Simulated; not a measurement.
YGe:
```yaml
crystal:
  lattice:
    - [2.14871, -5.37937, 0.00000]
    - [2.14871, 5.37937, 0.00000]
    - [0.00000, 0.00000, 3.96364]
  atoms:
    - { symbol: Y, position: [0.13836, 0.86164, 0.75000] }
    - { symbol: Y, position: [0.86164, 0.13836, 0.25000] }
    - { symbol: Ge, position: [0.41494, 0.58506, 0.75000] }
    - { symbol: Ge, position: [0.58506, 0.41494, 0.25000] }
```

Relaxed with PBE. Special points in fractions of this cell's reciprocal vectors: Γ (0.000, 0.000, 0.000); Y (-0.500, 0.500, 0.000); C0 (-0.290, 0.710, 0.000); Σ0 (0.290, 0.290, 0.000); Z (0.000, 0.000, 0.500); A0 (0.290, 0.290, 0.500); E0 (-0.290, 0.710, 0.500); T (-0.500, 0.500, 0.500); S (0.000, 0.500, 0.000); R (0.000, 0.500, 0.500).

Problem. List the band energies nearest the Fermi level at these points for PBE in a plane-wave PAW code.

Solution. In eV from the Fermi level; about four levels below and three above (degenerate sets whole), none deeper than 8.9 eV; points with the same levels are listed once.

| k | below | above |
|---|---|---|
| Γ | -2.84 -1.92 -1.21 -0.95 | 0.30 0.53 1.40 |
| Y | -1.63 -1.47 -0.84 -0.77 | 1.30 1.85 1.87 |
| C0 | -4.37 -2.36 -2.14 -2.02 | 0.31 0.77 0.92 |
| Z | -1.97 -1.97 -1.10 -1.10 | 2.70 2.70 3.67 3.67 |
| A0 | -2.07 -2.07 -0.25 -0.25 | 2.11 2.11 3.70 3.70 |
| T | -1.57 -1.57 -0.13 -0.13 | 1.88 1.88 2.38 2.38 |
| S | -4.28 -3.02 -2.13 -1.94 | 0.12 1.07 1.42 |
| R | -2.17 -2.17 -0.56 -0.56 | 3.07 3.07 3.24 3.24 |

Space group Cmcm. The first step of the workflow began from a Materials Project structure, measured or hypothetical; the Crystallography Open Database copy checked does not list it. Its standing as an ambient phase is unchecked. Symmetry was held in the PBE relaxation; its stability against distortions is not shown here. No spin polarisation was allowed. Spin–orbit coupling is left out wherever it is not named.

Potentials: the later of the program's two PAW sets.
